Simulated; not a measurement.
A starting guess for GeRh:

```yaml
crystal:
  lattice:
    - [3.83778, 0.00000, 0.00000]
    - [-1.91889, 3.32361, 0.00000]
    - [0.00000, 0.00000, 5.34892]
  atoms:
    - { symbol: Rh, position: [0.00000, 0.00000, 0.00000] }
    - { symbol: Rh, position: [0.00000, 0.00000, 0.50000] }
    - { symbol: Ge, position: [0.33333, 0.66667, 0.25000] }
    - { symbol: Ge, position: [0.66667, 0.33333, 0.75000] }
```

Question: What pressure does the unnamed program at the PBE level (PAW) find here?

Answer: -5.3 GPa.

Question: Cell and atoms are relaxed under the start's symmetry. What changes?

Answer: The volume shrinks by 5.2 % and the energy changes by -64 meV/atom; space group P6_3/mmc. Structure at the end of this first relaxation, on a coarse k-mesh:
```yaml
crystal:
  lattice:
    - [3.64860, 0.00000, 0.00000]
    - [-1.82430, 3.15978, 0.00000]
    - [0.00000, 0.00000, 5.61282]
  atoms:
    - { symbol: Rh, position: [0.00000, 0.00000, 0.00000] }
    - { symbol: Rh, position: [0.00000, 0.00000, 0.50000] }
    - { symbol: Ge, position: [0.33333, 0.66667, 0.25000] }
    - { symbol: Ge, position: [0.66667, 0.33333, 0.75000] }
```

The cell is a constructed one: a structure type filled with these elements; neither database checked (COD, Materials Project) lists it. COD files the formula under space group No. 62, so this cell is another polymorph or a model. Whether it is the stable phase at ambient conditions was not checked. Symmetry was held in the PBE relaxation; whether a distortion lowers the energy is not shown. The run is not spin-polarised.

Potentials: the later of the program's two PAW sets.
